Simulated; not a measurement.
A starting guess for SnO$_{2}$:

```yaml
crystal:
  lattice:
    - [4.91886, 0.00000, 0.00000]
    - [0.00000, 4.91886, 0.00000]
    - [0.00000, 0.00000, 3.16777]
  atoms:
    - { symbol: Sn, position: [0.00000, 0.00000, 0.00000] }
    - { symbol: Sn, position: [0.50000, 0.50000, 0.50000] }
    - { symbol: O, position: [0.30496, 0.30496, 0.00000] }
    - { symbol: O, position: [0.80496, 0.19504, 0.50000] }
    - { symbol: O, position: [0.19504, 0.80496, 0.50000] }
    - { symbol: O, position: [0.69504, 0.69504, 0.00000] }
```

Question: What pressure and largest force component does DFT-PBEsol with PAW potentials find here?

Answer: -7.2 GPa and 0.20 eV/Å.

Question: Cell and atoms are relaxed under the start's symmetry. What changes?

Answer: The volume shrinks by 4.7 % and the energy changes by -22 meV/atom; space group P4_2/mnm. Structure at the end of this first relaxation, on a coarse k-mesh:
```yaml
crystal:
  lattice:
    - [4.76949, 0.00000, 0.00000]
    - [0.00000, 4.76949, 0.00000]
    - [0.00000, 0.00000, 3.21172]
  atoms:
    - { symbol: Sn, position: [0.00000, 0.00000, 0.00000] }
    - { symbol: Sn, position: [0.50000, 0.50000, 0.50000] }
    - { symbol: O, position: [0.30627, 0.30627, 0.00000] }
    - { symbol: O, position: [0.80627, 0.19373, 0.50000] }
    - { symbol: O, position: [0.19373, 0.80627, 0.50000] }
    - { symbol: O, position: [0.69373, 0.69373, 0.00000] }
```

The cell was relaxed with PBEsol under the symmetry of its start. Scalar-relativistic: spin–orbit coupling is off unless named, which matters more the heavier the elements.

Potentials: the later of the program's two PAW sets.
